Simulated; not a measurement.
InRu$_{3}$N:
```xyz
5
Lattice="4.0366 0.0000 0.0000 0.0000 4.0366 0.0000 0.0000 0.0000 4.0366" Properties=species:S:1:pos:R:3 pbc="T T T"
In     0.0000     0.0000     0.0000
Ru     0.0000     2.0183     2.0183
Ru     2.0183     0.0000     2.0183
Ru     2.0183     2.0183     0.0000
N      2.0183     2.0183     2.0183
```

Relaxed with PBEsol. Special points in fractions of this cell's reciprocal vectors: Γ (0.000, 0.000, 0.000); X (0.000, 0.500, 0.000); M (0.500, 0.500, 0.000); R (0.500, 0.500, 0.500).

Question: List the band energies nearest the Fermi level at these points for DFT-PBEsol with PAW potentials.

Answer: In eV from the Fermi level; about four levels below and three above (degenerate sets whole), none deeper than 8.9 eV; points with the same levels are listed once.

```tsv
k	below	above
Γ	-0.93 -0.93 -0.93 -0.91 -0.91	1.05 1.05 1.05
X	-1.11 -0.35 -0.01 -0.01	1.05 3.14 3.17
M	-1.25 -0.96 -0.93 -0.41	0.31 0.57 1.59 1.59
R	-1.75 -1.75 -1.75 -0.35 -0.35	0.84 0.84 0.84
```

Space group Pm-3m (anti-perovskite). The start of the workflow was typed in or built on a structure type; neither database checked (COD, Materials Project) lists it. Whether it is the stable phase at ambient conditions was not checked. Symmetry was held in the PBEsol relaxation; its stability against distortions is not shown here. The workflow began spin-polarised and lost its moments. Scalar-relativistic: spin–orbit coupling is off unless named, which matters more the heavier the elements.

Potentials: the earlier of the program's two PAW sets. The files were generated under PBE; for other functionals the program regenerates the frozen cores, and for LDA and PBEsol the local potential too.
